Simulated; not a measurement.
From formation energies to a reaction energy: NaMoH2

Theory: DFT PBE, scalar-relativistic, plane waves, PAW. All cells share a 420 eV cutoff and Γ-centred k meshes spaced at most about 0.3 Å⁻¹ (about 0.25 or finer for metals, 2π included). No spin polarisation.

The zero of energy is the elements' standard structures at the same level (H₂ as a molecule); no fitted shifts are applied.

Temperature and zero-point effects are left out. With hydrogen, zero-point motion can shift formation energies by some tens of meV/atom.

A trial structure of NaMoH2 (reached from: close-packed metal layers stacked AB; relaxed: space group P3m1 (No. 156), a = 3.019 Å, c = 5.830 Å) has a formation energy of 0.296 eV/atom. At its composition the lowest mixture among the elements and 1 reference phase computed alike (others may be missing) consists of these:

```json
{"phase": "Mo (solid)", "source": "element", "ΔE_f (eV/atom)": "0.000"}
{"phase": "H2 (gas)", "source": "element", "ΔE_f (eV/atom)": "0.000"}
{"phase": "NaH (Fm-3m)", "source": "COD", "ΔE_f (eV/atom)": "-0.196"}
```

Question: Write the balanced decomposition and find its energy per atom, per formula unit and per mole of formula units.

Answer: Balancing Na, Mo and H gives 2 NaMoH2 → 2 Mo + H2 + 2 NaH. The left side holds 8 atoms, and the products take 2/8 (Mo), 2/8 (H2) and 4/8 (NaH) of them. The mixture therefore lies at 2/8 × (0.000) + 2/8 × (0.000) + 4/8 × (-0.196) = -0.098 eV/atom. The reaction energy is -0.098 − (0.296) = -0.394 eV/atom. Times 4 atoms that is -1.576 eV per NaMoH2, and times 96.485 it is -152 kJ per mole of NaMoH2. Decomposition is downhill, so the trial structure is unstable against this mixture. Entropy of the gas would favour the products further at finite temperature.
